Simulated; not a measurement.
A run. Input:

Input:
```yaml
crystal:
  lattice:
    - [3.1294000439, 0.0, 0.0]
    - [-1.564700022, 2.7101399366, 0.0]
    - [0.0, 0.0, 4.36162]
  atoms:
    - { symbol: Ga, position: [0.0, 0.0, 0.0] }
    - { symbol: Ga, position: [0.0, 0.0, 0.5] }
    - { symbol: N, position: [0.3333333333, 0.6666666667, 0.25] }
    - { symbol: N, position: [0.6666666667, 0.3333333333, 0.75] }
kpoints:
  mp_grid: { grid: [9, 9, 6] }
hamiltonian:
  xc: r2scan
  pseudopotentials: { kind: paw }
scf:
  occupations: { method: gaussian, width: 0.05 }
relax:
  f_tol: 0.02
  max_steps: 150
  cell: {}
output: { eigenvalues: true }
```

Output (shortened):

```
Pseudopotential: Ga, paw, valence charge 13
Pseudopotential: N, paw, valence charge 5
Functional definition: r2SCAN
Crystal: 4 atoms, lattice volume = 36.991 Å³
Basis set: ecut = 500 eV, 915 PW (Γ), exchange–correlation on 96×96×128 points (64 copies of the dense FFT grid, shifted against one another)
Bands: 22, of which v1, the nominal top of the filled ones, is band 18 counted from 1 (17 counted from 0)
Symmetry: 24 space group operations
Space group: P63/mmc (ITA 194), of the structure as read, at distance tolerance 3.3e-5 Å
k-points: 48 of 486
SCF 1 converged in 8 iterations: F = -8348.461928 eV  dr2 = 1.80e-8
relax step   1: F+E_penalty+E_count = -8348.46192832 eV  Δ(F+E_penalty+E_count) = +0.000e0 eV  max|allowed force component| = 3.608e-16 eV/Å  Δτ_max = 0.0000 Å  P = +21.827 GPa  Ω = 36.991 Å³  (8 SCF iters, dr2 threshold 1.00e-7 eV, accepted)
Crystal: 4 atoms, lattice volume = 37.677 Å³
Basis set: ecut = 500 eV, 953 PW (Γ), exchange–correlation on 96×96×128 points (64 copies of the dense FFT grid, shifted against one another)
SCF 2 converged in 6 iterations: F = -8349.470019 eV  dr2 = 1.17e-7
relax step   2: F+E_penalty+E_count = -8349.47001861 eV  Δ(F+E_penalty+E_count) = -1.008e0 eV  max|allowed force component| = 4.765e-16 eV/Å  Δτ_max = 0.0000 Å  P = +11.081 GPa  Ω = 37.677 Å³  energy of the carried Pulay correction = -5.569e-4 eV  (6 SCF …
Crystal: 4 atoms, lattice volume = 37.917 Å³
Basis set: ecut = 500 eV, 977 PW (Γ), exchange–correlation on 96×96×128 points (64 copies of the dense FFT grid, shifted against one another)
SCF 3 converged in 6 iterations: F = -8350.069884 eV  dr2 = 1.74e-7
relax step   3: F+E_penalty+E_count = -8350.06988408 eV  Δ(F+E_penalty+E_count) = -5.999e-1 eV  max|allowed force component| = 6.152e-16 eV/Å  Δτ_max = 0.0000 Å  P = +5.419 GPa  Ω = 37.917 Å³  energy of the carried Pulay correction = -7.786e-4 eV  (6 SCF …
Crystal: 4 atoms, lattice volume = 37.907 Å³
Basis set: ecut = 500 eV, 967 PW (Γ), exchange–correlation on 96×96×128 points (64 copies of the dense FFT grid, shifted against one another)
SCF 4 converged in 6 iterations: F = -8350.277467 eV  dr2 = 6.67e-8
relax step   4: F+E_penalty+E_count = -8350.27746722 eV  Δ(F+E_penalty+E_count) = -2.076e-1 eV  max|allowed force component| = 5.412e-16 eV/Å  Δτ_max = 0.0000 Å  P = +2.853 GPa  Ω = 37.907 Å³  energy of the carried Pulay correction = -8.155e-4 eV  (6 SCF …
Crystal: 4 atoms, lattice volume = 38.175 Å³
Basis set: ecut = 500 eV, 979 PW (Γ), exchange–correlation on 96×96×128 points (64 copies of the dense FFT grid, shifted against one another)
SCF 5 converged in 5 iterations: F = -8350.280823 eV  dr2 = 3.77e-8
relax step   5: F+E_penalty+E_count = -8350.28082276 eV  Δ(F+E_penalty+E_count) = -3.356e-3 eV  max|allowed force component| = 3.331e-16 eV/Å  Δτ_max = 0.0000 Å  P = +1.084 GPa  Ω = 38.175 Å³  energy of the carried Pulay correction = -1.016e-3 eV  (5 SCF …
Crystal: 4 atoms, lattice volume = 38.349 Å³
SCF 6 converged in 4 iterations: F = -8350.281284 eV  dr2 = 2.11e-7
relax step   6: F+E_penalty+E_count = -8350.28128386 eV  Δ(F+E_penalty+E_count) = -4.611e-4 eV  max|allowed force component| = 2.637e-16 eV/Å  Δτ_max = 0.0000 Å  P = +0.001 GPa  Ω = 38.349 Å³  energy of the carried Pulay correction = -1.144e-3 eV  (4 SCF …
Crystal: 4 atoms, lattice volume = 38.349 Å³
Basis set: ecut = 500 eV, 979 PW (Γ), exchange–correlation on 96×96×160 points (64 copies of the dense FFT grid, shifted against one another)
SCF 7 converged in 7 iterations: F = -8350.286950 eV  dr2 = 4.13e-12
relax step   7: F+E_penalty+E_count = -8350.28694995 eV  Δ(F+E_penalty+E_count) = -5.666e-3 eV  max|allowed force component| = 2.961e-16 eV/Å  Δτ_max = 0.0000 Å  P = +0.165 GPa  Ω = 38.349 Å³  stress off target by 4.50e-1 GPa  SCF on the basis re-selected at …
Crystal: 4 atoms, lattice volume = 38.372 Å³
SCF 8 converged in 3 iterations: F = -8350.286970 eV  dr2 = 6.01e-8
relax step   8: F+E_penalty+E_count = -8350.28697004 eV  Δ(F+E_penalty+E_count) = -2.009e-5 eV  max|allowed force component| = 1.573e-16 eV/Å  Δτ_max = 0.0000 Å  P = +0.004 GPa  Ω = 38.372 Å³  energy of the carried Pulay correction = -1.590e-5 eV  (3 SCF …
Crystal: 4 atoms, lattice volume = 38.372 Å³
SCF 9 converged in 6 iterations: F = -8350.286981 eV  dr2 = 3.18e-13
relax step   9: F+E_penalty+E_count = -8350.28698130 eV  Δ(F+E_penalty+E_count) = -1.126e-5 eV  max|allowed force component| = 3.516e-16 eV/Å  Δτ_max = 0.0000 Å  P = +0.004 GPa  Ω = 38.372 Å³  stress off target by 5.93e-3 GPa  SCF on the basis re-selected at …
SCF converged after 6 iterations
Free energy (F): -8350.286981 eV
Harris-Foulkes:  -8350.286981 eV  (|F-HF|=1.82e-11)
Internal energy: -8350.286981 eV  (E = F + TS)
E sigma→0 (E₀):  -8350.286981 eV
Fermi energy:    13.697316 eV
--- Per-component energies (eV) ---
  E_band       = 59.980834
  E_kinetic    = 495.353496
  E_local      = -3423.963620  (includes V_loc(G=0)·N_el)
  E_nonlocal   = 959.093708
  E_hartree    = 1609.232876
  E_xc         = -242.842941
  E_vxc        = -285.976363  (∫ρ·V_xc dr)
  E_paw        = -4282.175486  (= ΣΔE_a)
  E_vpaw       = -918.240062  (= ΣTr[D̂ρ^β])
  E_aug_tail   = -0.000052  (compensation charges beyond the density's cutoff)
  E_vtau       = 15.247988  (kinetic-family band-sum trace: ∫τ·v_τ [+ j·A + Jᵃ·Aᵃ] dr)
  E_ewald      = -3463.619692
  E_core_change = -1.365269  (= ΣΔE_core)
  E_smearing   =  0.000000  (= −TS)
  E_closure    = 0.000000  (closes the sum)
  Σ components = -8350.286981   (vs F -8350.286981, Δ=0.00e0)
--- Forces (eV/Å), atoms counted from 1 ---
  atom   1  Ga     0.00000000     0.00000000     0.00000000
  atom   2  Ga     0.00000000     0.00000000     0.00000000
  atom   3  N      0.00000000     0.00000000     0.00000000
  atom   4  N      0.00000000     0.00000000     0.00000000
  max |Σ_I F_I| component: 7.40e-17 eV/Å
--- Stress (GPa, compression-positive) ---
        0.005932       0.000000       0.000000
        0.000000       0.005932       0.000000
        0.000000       0.000000       0.001580
  P = ⅓ Tr σ = 0.0045 GPa (0.045 kbar)
--- Band table (eV; the first three rows and the last of 48) ---
  k-point 0: bands = ["-5.3395", "-2.5107", "-2.3901", "-2.1699", "-2.1699", "-1.9781", "-1.9781", "-1.9428", "-1.9428", "-1.9099", "-1.7061", "-1.7061", "4.1022", "11.8068", "12.1869", "12.1869", "12.6251", "12.6251", "14.8852", "17.9446", "22.9422", "23.9730"]
  k-point 1: bands = ["-5.2104", "-2.8338", "-2.3542", "-2.1493", "-2.1493", "-1.9665", "-1.9665", "-1.9530", "-1.9530", "-1.9148", "-1.7306", "-1.7306", "4.5874", "10.9116", "12.2237", "12.2237", "12.6032", "12.6032", "15.6183", "17.9928", "22.7984", "24.0010"]
  k-point 2: bands = ["-4.8333", "-3.5207", "-2.2556", "-2.0959", "-2.0959", "-1.9906", "-1.9834", "-1.9834", "-1.9309", "-1.9309", "-1.7940", "-1.7940", "5.8222", "9.2356", "12.3190", "12.3190", "12.5380", "12.5380", "16.7900", "18.0100", "22.5947", "23.7212"]
  k-point 47: bands = ["-3.3428", "-3.3428", "-2.1183", "-2.1183", "-1.9563", "-1.9563", "-1.9398", "-1.9398", "-1.8607", "-1.8607", "0.2164", "0.2164", "5.7954", "5.7954", "6.9481", "6.9481", "11.9567", "11.9567", "18.7587", "18.7587", "19.0954", "19.0954"]
--- Relaxed structure (7 steps of the walk, 7 accepted, 2 SCFs on fresh bases) ---
  F+E_penalty+E_count = -8350.28698130 eV   max|allowed force component| = 3.516e-16 eV/Å   (the final SCF, on the basis selected at the relaxed cell)
  cell:  # Å, volume = 38.3720 Å³
    - [2.9671554806951885, 2.737078798298293e-11, -5.907484513384561e-18]
    - [-1.483577740371298, 2.5696320232465752, 2.9537422567394746e-18]
    - [-8.2335918201304e-18, 0.0, 5.032718941513462]
  atoms:
    - { symbol: Ga, position: [0.0, 0.0, 0.0] }
    - { symbol: Ga, position: [0.0, 0.0, 0.5] }
    - { symbol: N, position: [0.3333333333333332, 0.6666666666666666, 0.25] }
    - { symbol: N, position: [0.6666666666666666, 0.3333333333333333, 0.75] }
```

Cost: about 27 core-seconds (a rough figure) on shared cores.

Space group P6_3/mmc (NiAs type). The start of the workflow was typed in or built on a structure type; the Crystallography Open Database copy checked does not list it. It is not the phase usual at ambient conditions (space group No. 186, 216). The r²SCAN relaxation kept the symmetry of its start; its stability against distortions is not shown here. Spin–orbit coupling is left out wherever it is not named.

Potentials: the later of the program's two PAW sets.

The program is a plane-wave DFT code.
